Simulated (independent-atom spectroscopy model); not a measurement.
Line intensities are computed for a thin foil, without absorption or detector efficiency. Only a fixed set of main lines is modelled (Kα, Kβ; from Sc Lℓ, Lη, Lα, Lβ1-4,6,15, Lγ1-3; from Gd Mα and Mβ, which are rough), and Siegbahn partners within 80 eV are merged at their weighted mean. Lines under 0.5 % are left out. Conditions: 100 keV beam, spectrum up to 10 keV.

Task: Every element of the compound shows at least one peak. Which elements are present, and in what ratio?

| energy (keV) | relative intensity |
| --- | --- |
| 1.204 | 4.5 |
| 1.245 | 1.7 |
| 1.379 | 100.0 |
| 1.419 | 42.7 |
| 1.490 | 5.9 |
| 2.195 | 75.9 |
| 2.281 | 40.4 |
| 3.795 | 3.3 |
| 4.142 | 1.1 |
| 4.285 | 85.0 |
| 4.620 | 37.7 |
| 4.690 | 14.9 |
| 4.781 | 0.72 |
| 4.935 | 12.9 |
| 5.281 | 5.9 |
| 5.549 | 3.3 |
| 8.722 | 2.1 |
| 9.899 | 4.3 |
| 9.989 | 37.5 |

In this model the signal per atom, relative to the largest, is 0.659 for the peak at 1.379, 1.00 for the peak at 2.195, 0.560 for the peak at 4.285.

Result: Cs₂HgSe₂. Assignments: 1.204 Se Lℓ, 1.245 Se Lη, 1.379 Se Lα1,2, 1.419 Se Lβ1, 1.490 Se Lβ3,4, 2.195 Hg Mα1,2, 2.281 Hg Mβ, 3.795 Cs Lℓ, 4.142 Cs Lη, 4.285 Cs Lα1,2, 4.620 Cs Lβ1, 4.690 Cs Lβ3,4, 4.781 Cs Lβ6, 4.935 Cs Lβ2,15, 5.281 Cs Lγ1, 5.549 Cs Lγ2,3, 8.722 Hg Lℓ, 9.899 Hg Lα2, 9.989 Hg Lα1. Intensity over signal per atom gives Se 100.0/0.659 ≈ 150, Hg 75.9/1.00 ≈ 76, Cs 85.0/0.560 ≈ 150, in the ratio 2 : 1 : 2.
